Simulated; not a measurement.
Eu:
```
CELL_PARAMETERS angstrom
      3.97574     0.00000     0.00000
     -1.98787     3.44309     0.00000
      0.00000     0.00000     6.28279
ATOMIC_POSITIONS crystal
  Eu 0.66667 0.33333 0.75000
  Eu 0.33333 0.66667 0.25000
```
The run started spin-polarised and ended ferromagnetic.

Relaxed with r²SCAN. Special points in fractions of this cell's reciprocal vectors: Γ (0.000, 0.000, 0.000); M (0.500, 0.000, 0.000); K (0.333, 0.333, 0.000); A (0.000, 0.000, 0.500); L (0.500, 0.000, 0.500); H (0.333, 0.333, 0.500).

Question: List the band energies nearest the Fermi level at these points for r²SCAN (plane waves, PAW).

Answer: In eV from the Fermi level; about four levels below and three above (degenerate sets whole), none deeper than 8.9 eV; points with the same levels are listed once.

| k | below | above |
|---|---|---|
| Γ ↑ | -0.54 -0.54 -0.54 -0.54 -0.49 -0.48 | 0.24 1.78 1.78 |
| M ↑ | -0.45 -0.44 -0.40 -0.32 | 1.18 1.55 1.94 |
| K ↑ | -0.44 -0.44 -0.43 -0.43 -0.33 | 0.98 0.98 2.26 |
| A ↑ | -0.49 -0.49 -0.49 -0.49 -0.48 -0.48 | 0.89 0.89 1.72 1.72 1.72 1.72 |
| L ↑ | -0.44 -0.44 -0.08 -0.08 | 1.08 1.08 2.81 2.81 |
| H ↑ | -0.27 -0.27 -0.12 -0.12 | 0.07 0.07 2.84 2.84 |
| Γ ↓ | -2.70 -0.02 | 2.35 3.38 3.38 |
| M ↓ | – | 0.24 0.39 0.80 |
| K ↓ | – | 0.85 1.01 1.33 1.33 |
| A ↓ | -1.40 -1.40 | 2.57 2.57 3.36 3.36 3.36 3.36 |
| L ↓ | – | 0.01 0.01 1.92 1.92 |
| H ↓ | – | 1.08 1.08 1.31 1.31 |

Space group P6_3/mmc (hcp (Mg type)). The workflow started from a Materials Project entry (that database holds measured and hypothetical structures alike); the Crystallography Open Database copy checked does not list it. It is not the phase usual at ambient conditions (space group No. 229). Symmetry was held in the r²SCAN relaxation; its stability against distortions is not shown here. The final state is ferromagnetic, chosen from 2 collinear starts compared on coarse meshes (ties went to the first, and starts can fall back to one state), not a proven ground state. The 4f shell is in the valence, and the state reached may lie above the lowest one. Other orbital occupations within this spin state were not tried. No Hubbard U is applied. Scalar-relativistic: spin–orbit coupling is off unless named, which matters more the heavier the elements.

Potentials: the later of the program's two PAW sets.
